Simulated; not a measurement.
Hg3S2F2:
```
CELL_PARAMETERS angstrom
     -3.98707     3.98707     3.98707
      3.98707    -3.98707     3.98707
      3.98707     3.98707    -3.98707
ATOMIC_POSITIONS crystal
  Hg 0.91945 0.16945 0.75000
  Hg 0.58055 0.33055 0.25000
  Hg 0.75000 0.91945 0.16945
  Hg 0.25000 0.58055 0.33055
  Hg 0.16945 0.75000 0.91945
  Hg 0.33055 0.25000 0.58055
  S  0.50000 0.00000 0.91499
  S  0.58501 0.58501 0.58501
  S  0.00000 0.91499 0.50000
  S  0.91499 0.50000 0.00000
  F  0.50000 0.00000 0.43125
  F  0.06875 0.06875 0.06875
  F  0.00000 0.43125 0.50000
  F  0.43125 0.50000 0.00000
```

This is the LDA-relaxed structure.

Q: All from the unnamed program at the LDA level (PAW), unless another level is named. Give the electron effective mass.

A: 0.34 mₑ (isotropic).

Q: Give the weight of the conduction-edge state by species (Voronoi cells).

A: Hg 44 %, S 43 %, F 13 %.

Q: Give the valence-band maximum.

A: at N.

Space group I2_13. The workflow started from a Materials Project entry (that database holds measured and hypothetical structures alike); the Crystallography Open Database files this formula in space group No. 199, but the cells were not matched. Its standing as an ambient phase is unchecked. The cell was relaxed with LDA under the symmetry of its start; its stability against distortions is not shown here. Scalar-relativistic: spin–orbit coupling is off unless named, which matters more the heavier the elements.

Potentials: the later of the program's two PAW sets.

Edges and masses are those of Kohn–Sham bands, whose gap is no quasiparticle gap.
